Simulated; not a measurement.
A: CsSnBr3 (cubic perovskite), a = b = c = 5.8964 Å, α = β = γ = 90.00°
B: MgO (rock salt), a = b = c = 4.254 Å, α = β = γ = 90.00°
C: Cs2SnI6 (K2PtCl6 type, space group Fm-3m), a = b = c = 12.033 Å, α = β = γ = 90.00°
D: CdS (zinc blende), a = b = c = 5.9266 Å, α = β = γ = 90.00°

Scan: energy against volume (even scaling of the relaxed cell, symmetry kept). One method and one kind of scan serve all of them; meshes and ranges differ. All were relaxed with their symmetry unable to fall. CsSnBr3 was held in its cubic perovskite phase, which is known from about room temperature upwards; on cooling it distorts to lower symmetry. Spin-orbit coupling is left out. The relaxed volume of Cs2SnI6 is well above the measured one; the method has no dispersion term.

Order them by bulk modulus (fitted) (lowest first) at the level PBE (plane waves to 420 eV, PAW, scalar-relativistic).

C (7.0 GPa), A (19.2 GPa), D (53.3 GPa), B (149 GPa)

(A scan under strain: stresses follow from slopes of the energy per volume, elastic moduli from its curvatures.)
